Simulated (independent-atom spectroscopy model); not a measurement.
Angle-resolved photoemission from 2.7 nm TiN on SrTiO₃

Simulated: angle-resolved photoelectron peak ratio of a uniform film on a substrate, with effective attenuation lengths from TPP-2M inelastic mean free paths (nominal band gaps) corrected for elastic scattering by the single-scattering albedo, Dirac-Hartree-Slater cross sections, magic-angle geometry in the dipole approximation. Angles are from the surface normal. Film TiN (5.15 g/cm³) on SrTiO₃ (5.12 g/cm³), photon energy 9251.7 eV, peaks N 1s (film) and Sr 2s (substrate).

Attenuation lengths: 10.8 nm for the film peak in the film, 8.86 nm for the substrate peak in the film and 9.01 nm in the substrate.

The ratio is R = R∞·[1 − exp(−d/(L_f cos θ))]/exp(−d/(L_s cos θ)), with L_f and L_s the first two lengths and R∞ = 0.09119 the ratio of the bulk signals, which holds the third.

```
emission angle (°)  film/substrate ratio
                 0                0.0273
                10                0.0278
                20                0.0294
                30                0.0324
                40                0.0377
                45                0.0417
                50                0.0471
                55                0.0547
```
